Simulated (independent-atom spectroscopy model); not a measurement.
## Angle-resolved photoemission from 0.84 nm NiO on Si

Calculated: angle-resolved photoelectron peak ratio of a uniform film on a substrate, with effective attenuation lengths from TPP-2M inelastic mean free paths (nominal band gaps) corrected for elastic scattering by the single-scattering albedo, Dirac-Hartree-Slater cross sections, magic-angle geometry in the dipole approximation. Angles are from the surface normal. Film NiO (6.34 g/cm³) on Si (2.33 g/cm³), photon energy 1253.6 eV, peaks Ni 2p3/2 (film) and Si 2s (substrate).

Attenuation lengths: 0.723 nm for the film peak in the film, 1.66 nm for the substrate peak in the film and 2.33 nm in the substrate.

The ratio is R = R∞·[1 − exp(−d/(L_f cos θ))]/exp(−d/(L_s cos θ)), with L_f and L_s the first two lengths and R∞ = 5.010 the ratio of the bulk signals, which holds the third.

| emission angle (°) | film/substrate ratio |
| --- | --- |
| 0 | 5.70 |
| 10 | 5.79 |
| 20 | 6.08 |
| 30 | 6.63 |
| 40 | 7.56 |
| 45 | 8.25 |
| 50 | 9.19 |
| 55 | 10.5 |
